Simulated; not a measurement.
The relaxed structure here is a generated cell of Ni: the first start was made by placing the elements on the sites of a structure type, and the end was not matched to a known phase here, so it may be hypothetical. Known forms of Ni include space group No. 225.

The end point of a relaxation of Ni. All values below come from PBEsol (plane waves to 420 eV, PAW, scalar-relativistic).

```
CELL_PARAMETERS angstrom
      3.92782     0.00000     0.00000
     -1.96391     3.40159     0.00000
      0.00000     0.00000     2.37757
ATOMIC_POSITIONS crystal
  Ni 0.00000 0.00000 0.00000
  Ni 0.33333 0.66667 0.50000
  Ni 0.66667 0.33333 0.50000
```

Task: Find the space group and the Wyckoff positions (tolerance 0.01 Å).

Result: Space group P6/mmm (No. 191); a = b = 3.9278 Å, c = 2.3776 Å, α = β = 90.00°, γ = 120.00°

| atom | site | symmetry | x | y | z |
|---|---|---|---|---|---|
| Ni | 1a | 6/mmm | 0.0000 | 0.0000 | 0.0000 |
| Ni | 2d | -6m2 | 0.3333 | 0.6667 | 0.5000 |

Task: Give the shortest distances between elements (the closest pairs, up to four, under 3.6 Å).

Result: Ni–Ni 2.27 Å.

```yaml
volume_per_atom: 10.59 Å³
band_gap: no gap (metallic)
Density of states at the Fermi level: about 2.0 states/eV/atom (0.05 eV Fermi–Dirac broadening, 14×14×19 k-mesh)
magnetic_moment: net 0.61 μB/atom, ferromagnetic
```

Spin state reached: ferromagnetic (net 0.61 μB/atom), from parallel starting moments; other spin orders were not run from this start.

The run could not lose the symmetry of its start, so the end can be a saddle point.

All atoms sit on sites fixed by symmetry, so only the cell could relax.
